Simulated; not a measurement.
YbZn:
```xyz
2
Lattice="3.5440 0.0000 0.0000 0.0000 3.5440 0.0000 0.0000 0.0000 3.5440" Properties=species:S:1:pos:R:3 pbc="T T T"
Zn     1.7720     1.7720     1.7720
Yb     0.0000     0.0000     0.0000
```

Relaxed with r²SCAN. Special points in fractions of this cell's reciprocal vectors: Γ (0.000, 0.000, 0.000); X (0.000, 0.500, 0.000); M (0.500, 0.500, 0.000); R (0.500, 0.500, 0.500).

Q: List the band energies nearest the Fermi level at these points for plane-wave PAW r²SCAN with spin–orbit coupling.

A: In eV from the Fermi level; about four levels below and three above (degenerate sets whole), none deeper than 8.9 eV; points with the same levels are listed once.

| k | below | above |
|---|---|---|
| Γ | -0.23 -0.23 -0.23 -0.23 -0.21 -0.21 | 1.09 1.09 1.09 1.09 |
| X | -0.21 -0.21 -0.17 -0.17 | 1.78 1.78 2.44 2.44 |
| M | -0.23 -0.23 -0.20 -0.20 | 0.02 0.02 0.18 0.18 |
| R | -0.18 -0.18 -0.18 -0.18 | 0.50 0.50 4.96 4.96 |

Space group Pm-3m (CsCl type). The workflow started from an entry of the Crystallography Open Database (COD). Whether it is the stable phase at ambient conditions was not checked. Symmetry was held in the r²SCAN relaxation; whether a distortion lowers the energy is not shown. The workflow began spin-polarised and lost its moments. The result is non-magnetic, with the filled 4f shell of Yb just below the Fermi level. The 4f shell is in the valence. No Hubbard U is applied.

Potentials: the later of the program's two PAW sets.
